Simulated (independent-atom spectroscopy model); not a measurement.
**Ion backscattering of VOF₃**

Material: VOF₃, density 3.229 g/cm³ (from a DFT-relaxed cell). Simulated ion backscattering from a thin film (Rutherford cross sections with L'Ecuyer screening, mean atomic weights, no energy loss or resonances); ideal resolution, and atoms about as light as the ion give no peak.

Input settings:

```yaml
task: "rbs"
elements: ["V", "O", "F"]
counts: [1, 1, 3]
density: 3.229   # g/cm^3
ion: "He"
ion_energy: 1.0   # MeV
scattering_angle: 170   # deg
```

Conditions: 1 MeV ⁴He ions, scattering angle 170°.

```csv
energy (keV),assignment,relative intensity,kinematic factor,cross section (b/sr)
362,O,10.8,0.3625,0.296
428,F,42.7,0.4278,0.389
732,V,100.0,0.7316,2.73
```

Question: How do the shares of the listed intensity compare with the atomic fractions?

Answer: V: 65.1 % of the intensity, 20.0 % of the atoms; F: 27.8 % of the intensity, 60.0 % of the atoms; O: 7.1 % of the intensity, 20.0 % of the atoms. The Rutherford cross section grows roughly as Z².
